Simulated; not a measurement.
LaN (zinc blende, F-43m), a = b = c = 5.5466 Å, α = β = γ = 90.00°; the cell used has 2 atoms.

Relaxed with PBEsol.

Q: Give the optical modes at the zone centre with their infrared activity from DFPT, plane-wave PAW PBEsol.

A: Transverse frequencies, without the LO–TO term; a row sums one degenerate level.

```tsv
ω (cm⁻¹)	degeneracy	IR ((D/Å)²/amu)	activity	symmetry
343	3	73.60	IR	T2
```

Q: How high does the top mode go among those that the LO–TO term moves?

A: 513 cm⁻¹ for q along x.

The start of the workflow was typed in or built on a structure type; neither database checked (COD, Materials Project) lists it. COD files the formula under space group No. 225, so this cell is another polymorph or a model. Whether it is the stable phase at ambient conditions was not checked. The PBEsol relaxation kept the symmetry of its start; phonons on a q-mesh show no instability. Scalar-relativistic: spin–orbit coupling is off unless named, which matters more the heavier the elements.

Potentials: the earlier of the program's two PAW sets. The files were generated under PBE; for other functionals the program regenerates the frozen cores, and for LDA and PBEsol the local potential too.
